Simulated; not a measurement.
Si:
```
CELL_PARAMETERS angstrom
      5.71544     0.00000     0.00000
      0.00000     7.14554     0.00000
      0.00000     0.00000    28.00000
ATOMIC_POSITIONS crystal
  Si 0.50000 0.35401 0.51813
  Si 0.50000 0.64599 0.48187
  Si 0.79994 0.15988 0.49721
  Si 0.79994 0.84012 0.50279
  Si 0.20006 0.15988 0.49721
  Si 0.20006 0.84012 0.50279
```
Free-standing layer in the xy plane with vacuum along z and no interaction between images.

Relaxed with PBE.

Question: Tabulate the total density of states from plane-wave PAW PBE.

Answer: States/eV per cell of 6 atoms, means over 0.25 eV bins, energy of the bin centre from the Fermi level.

| E (eV) | total |
|---|---|
| -7.85 | 0.72 |
| -7.60 | 2.00 |
| -7.35 | 2.02 |
| -7.10 | 2.99 |
| -6.85 | 1.73 |
| -6.60 | 0.92 |
| -6.35 | 1.57 |
| -6.10 | 1.80 |
| -5.85 | 1.16 |
| -5.60 | 0.88 |
| -5.35 | 1.03 |
| -5.10 | 1.05 |
| -4.85 | 1.09 |
| -4.60 | 1.10 |
| -4.35 | 2.22 |
| -4.10 | 3.17 |
| -3.85 | 1.74 |
| -3.60 | 1.98 |
| -3.35 | 2.65 |
| -3.10 | 3.70 |
| -2.85 | 4.54 |
| -2.60 | 5.16 |
| -2.35 | 5.05 |
| -2.10 | 6.27 |
| -1.85 | 3.43 |
| -1.60 | 3.38 |
| -1.35 | 2.28 |
| -1.10 | 1.89 |
| -0.85 | 2.44 |
| -0.60 | 1.37 |
| -0.35 | 0.66 |
| -0.10 | 1.19 |
| 0.15 | 2.09 |
| 0.40 | 4.33 |
| 0.65 | 2.31 |
| 0.90 | 1.41 |
| 1.15 | 4.36 |
| 1.40 | 4.16 |
| 1.65 | 3.95 |
| 1.90 | 4.47 |
| 2.15 | 3.68 |
| 2.40 | 4.86 |
| 2.65 | 4.12 |
| 2.90 | 5.10 |
| 3.15 | 2.68 |
| 3.40 | 2.69 |
| 3.65 | 4.05 |
| 3.90 | 5.43 |
| 4.15 | 8.90 |

Space group P2/m. The layer was typed in or built on a layer type; whether it exists free-standing was not checked. The cell was relaxed with PBE under the symmetry of its start; its stability against distortions is not shown here.

Potentials: the later of the program's two PAW sets.
